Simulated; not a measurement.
InGaAs$_{2}$:
```
CELL_PARAMETERS angstrom
      2.08185     1.20195     6.82403
     -2.08185     1.20195     6.82403
      0.00000    -2.40391     6.82403
ATOMIC_POSITIONS crystal
  In 0.62447 0.62447 0.62447
  Ga 0.12484 0.12484 0.12484
  As 0.00530 0.00530 0.00530
  As 0.49538 0.49538 0.49538
```

Relaxed with r²SCAN. Special points in fractions of this cell's reciprocal vectors: Γ (0.000, 0.000, 0.000); T (0.500, 0.500, 0.500); H2 (0.813, 0.187, 0.500); H0 (0.500, -0.187, 0.187); L (0.500, 0.000, 0.000); S0 (0.344, -0.344, 0.000); S2 (0.656, 0.000, 0.344); F (0.500, 0.000, 0.500).

Q: List the band energies nearest the valence-band maximum at these points for DFT-r²SCAN with spin–orbit coupling with PAW potentials.

A: In eV from the valence-band maximum; about four levels below and three above (degenerate sets whole), none deeper than 8.9 eV; points with the same levels are listed once.

```csv
k,below,above
Γ,-0.14 -0.14 0.00 0.00,0.03 0.03 1.31 1.31
T,-0.65 -0.65 -0.41 -0.41,0.80 0.80 2.09 2.09
H2,-2.32 -2.30 -2.08 -2.05,2.51 2.54 2.62
L,-2.35 -2.35 -1.81 -1.81,1.93 1.93 2.80 2.80
S0,-2.41 -2.40 -2.07 -2.05,2.29 2.30 3.39
F,-1.37 -1.37 -1.12 -1.12,0.97 0.97 1.63 1.63
```

Space group R3m. The workflow started from a Materials Project entry (that database holds measured and hypothetical structures alike); the Crystallography Open Database copy checked does not list it. With In and Ga taken as one species the cell has the higher symmetry F-43m, so it may be an ordered model of a mixed-site phase. Its standing as an ambient phase is unchecked. The cell was relaxed with r²SCAN under the symmetry of its start; of distortions, only those at the zone centre were tested.

Potentials: the later of the program's two PAW sets.
